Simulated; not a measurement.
# Property card for GaAs

GaAs:
```
CELL_PARAMETERS angstrom
      4.05792     0.00000     0.00000
     -2.02896     3.51426     0.00000
      0.00000     0.00000    19.93640
ATOMIC_POSITIONS crystal
  Ga 0.00000 0.00000 0.99993
  Ga 0.00000 0.00000 0.49993
  Ga 0.66667 0.33333 0.83278
  Ga 0.33333 0.66667 0.33278
  Ga 0.66667 0.33333 0.16652
  Ga 0.33333 0.66667 0.66652
  As 0.00000 0.00000 0.87450
  As 0.00000 0.00000 0.37450
  As 0.66667 0.33333 0.70813
  As 0.33333 0.66667 0.20813
  As 0.66667 0.33333 0.04185
  As 0.33333 0.66667 0.54185
```

Space group P6_3mc (No. 186); conventional cell a = 4.058 Å, b = 4.058 Å, c = 19.936 Å, α = 90.00°, β = 90.00°, γ = 120.00°.

Method: PBE in a plane-wave PAW code. Structure relaxed to zero pressure with the same functional. Other levels are named where they apply.

### Cell and energy

- Volume per atom = 23.69 Å³
- Density = 5.07 g/cm³
- Formation energy from the elements (no fitted shifts) = -0.35 eV/atom

### Electronic structure

- Band gap = 0.17 eV (direct)
- Valence-band maximum = at Γ
- Conduction-band minimum = at Γ
- Electron effective mass = 0.011, 0.011, 0.013 mₑ (principal values)
- Hole effective mass, band 1 of 2 at the edge = 1.0 along x, 0.85 along z (mₑ)
- Hole effective mass, band 2 of 2 at the edge = 0.011 along x, 0.85 along z (mₑ)

### Mechanics

- Bulk modulus (Birch–Murnaghan fit): 603 kbar
- Pressure derivative B′: 4.8

The cell is a constructed one: a structure type filled with these elements; the Crystallography Open Database copy checked does not list it. It is not the phase usual at ambient conditions (space group No. 216). The cell was relaxed with PBE under the symmetry of its start; its stability against distortions is not shown here. The references are the lowest solids computed at this level, not always the standard phases. Scalar-relativistic: spin–orbit coupling is off unless named, which matters more the heavier the elements.

Potentials: the later of the program's two PAW sets.
